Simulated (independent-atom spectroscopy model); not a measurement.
**X-ray fluorescence of Yb₅Si₃**

Material: Yb₅Si₃, density 7.258 g/cm³ (from a DFT-relaxed cell). Calculated with the Sherman equation for a thick sample under monochromatic light: primary fluorescence only, ideal detector. Only a fixed set of main lines is modelled (Kα, Kβ; from Sc Lℓ, Lη, Lα, Lβ1-4,6,15, Lγ1-3; from Gd Mα and Mβ, which are rough), and Siegbahn partners within 80 eV are merged at their weighted mean. Lines under 1 keV or 0.3 % are left out.

Conditions: 30 keV photons, incidence 45°, take-off 45° from the surface.

```
energy (keV)  assignment  relative intensity  depth (μm)
       1.522    Yb Mα1,2                 2.7        0.77
       6.545       Yb Lℓ                 3.3         4.0
       7.411    Yb Lα1,2               100.0         5.3
       7.580       Yb Lη                 1.8         5.6
       8.313      Yb Lβ4                22.2         6.8
       8.402      Yb Lβ1                84.1         7.0
       8.456      Yb Lβ6                 1.4         7.1
       8.537      Yb Lβ3                31.2         7.3
       8.757   Yb Lβ2,15                24.8         7.7
       9.780      Yb Lγ1                 9.2         4.3
      10.121    Yb Lγ2,3                 6.5         3.5
```

The depth is the 1/e sampling depth of each line in this geometry.

No peak is listed for Si: its lines are not excited, lie outside the range or fall under the cut.
